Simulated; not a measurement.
Each is relaxed and computed with an electronic-structure code at the r²SCAN level (PAW). Which is the only metal?
(A) GdP2Ru2, I4/mmm (Gd on 2a, P on 4e, Ru on 4d)
(B) NaGdSe2, R-3m (Na on 3b, Gd on 3a, Se on 6c)
(C) GdBr3, C2/m (Gd on 4g, Br on 4i, Br on 8j)
(D) InP, wurtzite

A, GdP2Ru2, I4/mmm (Gd on 2a, P on 4e, Ru on 4d). GdP2Ru2: metal; GdBr3: gap 3.38 eV; InP: gap 1.10 eV (direct); NaGdSe2: gap 1.94 eV (indirect). Caveat: open 4f shells can settle in a state that is not the lowest. Spin orders computed, not proven ground states: GdP2Ru2, I4/mmm (Gd on 2a, P on 4e, Ru on 4d) ferromagnetic; GdBr3, C2/m (Gd on 4g, Br on 4i, Br on 8j) ferromagnetic; NaGdSe2, R-3m (Na on 3b, Gd on 3a, Se on 6c) ferromagnetic. Not the usual ambient phase: InP, wurtzite. Standing as an ambient phase not checked: GdP2Ru2, I4/mmm (Gd on 2a, P on 4e, Ru on 4d); GdBr3, C2/m (Gd on 4g, Br on 4i, Br on 8j); NaGdSe2, R-3m (Na on 3b, Gd on 3a, Se on 6c). Weakly bound layers, chains or molecules computed without a dispersion correction, so cells and soft constants are ill determined: GdBr3, C2/m (Gd on 4g, Br on 4i, Br on 8j). Perhaps ordered models of mixed-site phases: NaGdSe2, R-3m (Na on 3b, Gd on 3a, Se on 6c). All cells were relaxed under the symmetry of their starts (and spin orders); stability against distortions was not tested throughout. No Hubbard U is applied. Spin–orbit coupling is left out wherever it is not named.

Potentials: the later of the program's two PAW sets.
